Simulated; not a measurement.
## Y₂NO₂ as a free-standing sheet: computed properties

Y2NO2:
```xyz
5
Lattice="3.4789 0.0000 0.0000 -1.7395 3.0128 0.0000 0.0000 0.0000 36.0000" Properties=species:S:1:pos:R:3 pbc="T T F"
O      0.0000     0.0000    15.5773
Y      1.7395     1.0043    16.4362
N      0.0000     0.0000    18.0000
Y      0.0000     2.0086    19.5638
O      0.0000     0.0000    20.4227
```
The run is spin-polarised; directions of the spins, atom by atom: 0 0 ↑ 0 0.
The layer is periodic in x and y and isolated along z.

Method: the unnamed program at the r²SCAN+D4 level (PAW). Lattice and atoms are relaxed at this level; other levels are named.

Structure:

```
Property                                     Value
-------------------------------------  -----------
In-plane lattice                       a = 3.479 Å
Distance between the outermost nuclei       4.85 Å
```

Electronic structure:

```
Quantity                                                 Result
-------------------------------------------  ------------------
Band gap                                     1.82 eV (indirect)
Valence-band maximum                                       at M
Conduction-band minimum                                    at Γ
Ionisation potential (Kohn–Sham)                        6.55 eV
Electron affinity (Kohn–Sham)                           4.74 eV
Electron effective mass, in the valley at Γ              1.7 mₑ
```

Magnetism:

```
Quantity                  Result
--------------  ----------------
Magnetic order     ferromagnetic
Net moment      0.20 μB per atom
```

Charges:

```
Quantity                             Value
-------------  ---------------------------
Bader charges  O -1.31, Y +2.09, N -1.56 e
```

Space group P-3m1 (M2XT2 MXene (hcp sites)-type). The layer was typed in or built on a layer type; whether it exists free-standing was not checked. The cell was relaxed with r²SCAN+D4 under the symmetry of its start; whether a distortion lowers the energy is not shown. Spin order of the final state: ferromagnetic, chosen from 2 collinear starts compared on coarse meshes (ties went to the first, and starts can fall back to one state), not a proven ground state. Other orbital occupations within this spin state were not tried. No Hubbard U is applied. Scalar-relativistic: spin–orbit coupling is off unless named, which matters more the heavier the elements.

Potentials: the later of the program's two PAW sets.
